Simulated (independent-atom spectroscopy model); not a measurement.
X-ray reflectivity of Nb / SiC

Model calculation of the specular X-ray reflectivity by Parratt recursion with Névot-Croce roughness and Henke factors; no beam divergence or background; θ is the grazing angle of incidence, not 2θ. Photon energy 10000 eV; layers from the top.

| layer | density (g/cm³) | thickness (nm) | roughness of its top (nm) |
| --- | --- | --- | --- |
| Nb | 7.6 | 2.05 | 0.22 |
| SiC | 3.21 | substrate | 0.39 |

| θ (°) | log₁₀ R |
| --- | --- |
| 0.1 | -0.01 |
| 0.15 | -0.02 |
| 0.2 | -0.05 |
| 0.25 | -0.81 |
| 0.3 | -1.15 |
| 0.35 | -1.38 |
| 0.4 | -1.56 |
| 0.45 | -1.72 |
| 0.5 | -1.86 |
| 0.55 | -1.99 |
| 0.6 | -2.11 |
| 0.65 | -2.23 |
| 0.7 | -2.34 |
| 0.75 | -2.45 |
| 0.8 | -2.56 |
| 0.85 | -2.67 |
| 0.9 | -2.78 |
| 0.95 | -2.89 |
| 1 | -3.00 |
| 1.05 | -3.11 |
| 1.1 | -3.23 |
| 1.15 | -3.35 |
| 1.2 | -3.47 |
| 1.25 | -3.59 |
| 1.3 | -3.72 |
| 1.35 | -3.85 |
| 1.4 | -3.99 |
| 1.45 | -4.12 |
| 1.5 | -4.26 |
| 1.55 | -4.39 |
| 1.6 | -4.51 |
| 1.65 | -4.62 |
| 1.7 | -4.71 |
| 1.75 | -4.78 |
| 1.8 | -4.82 |
| 1.85 | -4.85 |
| 1.9 | -4.87 |
| 1.95 | -4.88 |
| 2 | -4.89 |
| 2.05 | -4.90 |
| 2.1 | -4.91 |
| 2.15 | -4.92 |
| 2.2 | -4.94 |
| 2.25 | -4.96 |
| 2.3 | -4.99 |
| 2.35 | -5.02 |
| 2.4 | -5.06 |
| 2.45 | -5.10 |
| 2.5 | -5.14 |
| 2.55 | -5.19 |
| 2.6 | -5.25 |
| 2.65 | -5.30 |
| 2.7 | -5.36 |
| 2.75 | -5.42 |
| 2.8 | -5.49 |
| 2.85 | -5.55 |
| 2.9 | -5.62 |
| 2.95 | -5.69 |
| 3 | -5.75 |
| 3.05 | -5.82 |

The reflectivity stays below one half from 0.25° on. Away from its ends the grid shows no minima deeper than 0.02 in log₁₀ R, and log₁₀ R is -5.8 at 3.05°.
